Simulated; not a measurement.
Given:

SiGe:
```cif
data_Ge2Si2
_chemical_formula_sum 'Ge2 Si2'
_space_group_name_H-M_alt 'P 1'
_space_group_IT_number 1
_cell_length_a 3.54744
_cell_length_b 3.54744
_cell_length_c 6.43774
_cell_angle_alpha 90.000
_cell_angle_beta 90.000
_cell_angle_gamma 120.000
loop_
_space_group_symop_operation_xyz
  'x, y, z'
loop_
_atom_site_label
_atom_site_type_symbol
_atom_site_fract_x
_atom_site_fract_y
_atom_site_fract_z
_atom_site_occupancy
Ge1 Ge 0.00000 0.00000 0.00000 1
Ge2 Ge 0.00000 0.00000 0.50000 1
Si1 Si 0.33333 0.66667 0.25000 1
Si2 Si 0.66667 0.33333 0.75000 1
```

This is the PBEsol-relaxed structure.

**Question.** All from the unnamed program at the PBEsol level (PAW), unless another level is named. Estimate the electronic character.

**Answer.** metallic (no gap).

**Question.** Predict the density of states at the Fermi level.

**Answer.** 0.45 states/eV per atom (mean over ±0.08 eV).

**Question.** Predict the formation energy from the elements (no fitted shifts).

**Answer.** 0.32 eV/atom.

Space group P6_3/mmc (NiAs type). The cell is a constructed one: a structure type filled with these elements; neither database checked (COD, Materials Project) lists it. Whether it is the stable phase at ambient conditions was not checked. Symmetry was held in the PBEsol relaxation; of distortions, only those at the zone centre were tested. The references are the lowest solids computed at this level, not always the standard phases. Spin–orbit coupling is left out wherever it is not named.

Potentials: the earlier of the program's two PAW sets. The files were generated under PBE; for other functionals the program regenerates the frozen cores, and for LDA and PBEsol the local potential too.
